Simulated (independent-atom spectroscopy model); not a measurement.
**CoGe₂: calculated X-ray and electron spectroscopy data**

Density 8.008 g/cm³ (from a DFT-relaxed cell); formula mass 204 g/mol; mass fractions Co 28.9 %, Ge 71.1 %.

**X-ray fluorescence.** Simulated primary fluorescence of a thick homogeneous sample (Sherman equation, xraylib cascade cross sections); no secondary enhancement or detector response. Only a fixed set of main lines is modelled (Kα, Kβ; from Sc Lℓ, Lη, Lα, Lβ1-4,6,15, Lγ1-3; from Gd Mα and Mβ, which are rough), and Siegbahn partners within 80 eV are merged at their weighted mean. Lines under 1 keV or 0.3 % are left out.

Conditions: 59.54 keV photons, incidence 45°, take-off 45° from the surface.

| energy (keV) | assignment | relative intensity | depth (μm) |
| --- | --- | --- | --- |
| 6.925 | Co Kα1,2 | 16.3 | 9.5 |
| 7.649 | Co Kβ1,3 | 2.9 | 12 |
| 9.876 | Ge Kα1,2 | 100.0 | 10 |
| 10.980 | Ge Kβ1,3 | 18.9 | 14 |
| 11.101 | Ge Kβ2 | 0.42 | 14 |

The depth is the 1/e sampling depth of each line in this geometry.

**Electron mean free paths.** Calculated: TPP-2M for λ, Dirac partial waves of free atoms for elastic scattering, and the effective attenuation length L = λ(1 − 0.738 ω), ω being the single-scattering albedo. The TPP-2M gap parameter is set to 0, which shortens the paths if the solid is an insulator. Both formulas are extrapolated above 2 keV.

TPP-2M valence count per formula unit: 17; free-electron plasmon energy 23.5 eV.

| energy (eV) | inelastic λ (nm) | elastic (nm) | transport (nm) | albedo | attenuation length (nm) |
| --- | --- | --- | --- | --- | --- |
| 100 | 0.473 | 0.314 | 0.773 | 0.380 | 0.340 |
| 107 | 0.480 | 0.319 | 0.783 | 0.380 | 0.345 |
| 200 | 0.608 | 0.366 | 0.886 | 0.407 | 0.425 |
| 300 | 0.760 | 0.431 | 1.15 | 0.398 | 0.536 |
| 1000 | 1.73 | 0.808 | 4.13 | 0.295 | 1.35 |
| 1310 | 2.12 | 0.942 | 5.91 | 0.265 | 1.71 |
| 3000 | 4.08 | 1.54 | 19.0 | 0.177 | 3.55 |
| 5000 | 6.20 | 2.13 | 41.1 | 0.131 | 5.60 |

**Electron-excited X-ray lines.** Simulated for a thin foil from relativistic binary-encounter-Bethe cross sections with tabulated yields, Coster-Kronig feeding and branching; no absorption or detector response. Only a fixed set of main lines is modelled (Kα, Kβ; from Sc Lℓ, Lη, Lα, Lβ1-4,6,15, Lγ1-3; from Gd Mα and Mβ, which are rough), and Siegbahn partners within 80 eV are merged at their weighted mean. Lines under 0.5 % are left out.

Conditions: 200 keV beam, spectrum up to 20 keV.

| energy (keV) | assignment | relative intensity |
| --- | --- | --- |
| 0.678 | Co Lℓ | 3.6 |
| 0.693 | Co Lη | 0.96 |
| 0.776 | Co Lα1,2 | 41.2 |
| 0.791 | Co Lβ1 | 11.8 |
| 0.866 | Co Lβ3,4 | 2.3 |
| 1.037 | Ge Lℓ | 4.9 |
| 1.068 | Ge Lη | 1.9 |
| 1.188 | Ge Lα1,2 | 100.0 |
| 1.219 | Ge Lβ1 | 42.3 |
| 1.291 | Ge Lβ3,4 | 5.5 |
| 6.925 | Co Kα1,2 | 49.6 |
| 7.649 | Co Kβ1,3 | 6.7 |
| 9.876 | Ge Kα1,2 | 84.0 |
| 10.980 | Ge Kβ1,3 | 12.0 |

**Photoelectron survey.** Peak areas are calculated for a homogeneous solid (computed cross sections, dipole angular factors, TPP-2M paths, tabulated binding energies of the elements, no chemical shifts). The TPP-2M gap parameter is set to 0, which shortens the paths if the solid is an insulator. At this photon energy non-dipole terms are ignored and TPP-2M is extrapolated. Listed are full shells bound by more than 14 eV, with kinetic energy above 150 eV and area above 1 % of the strongest (a doublet is listed only if both partners pass the cuts on binding and kinetic energy, and then whole if its stronger partner passes 1 %); Auger lines and the 2s levels of N, O and F are left out, and shallow levels are bands in real solids.

Conditions: photon energy 9251.7 eV, 90° between source and analyser.

```tsv
binding energy (eV)	assignment	relative intensity
58.9	Co 3p3/2	1.3
59.9	Co 3p1/2	0.73
101.0	Co 3s	4.4
120.8	Ge 3p3/2	7.0
124.9	Ge 3p1/2	3.9
180.1	Ge 3s	15.8
778.1	Co 2p3/2	9.7
793.2	Co 2p1/2	5.3
925.1	Co 2s	28.4
1217.0	Ge 2p3/2	47.4
1248.1	Ge 2p1/2	26.1
1414.6	Ge 2s	92.3
7709.0	Co 1s	100.0
```
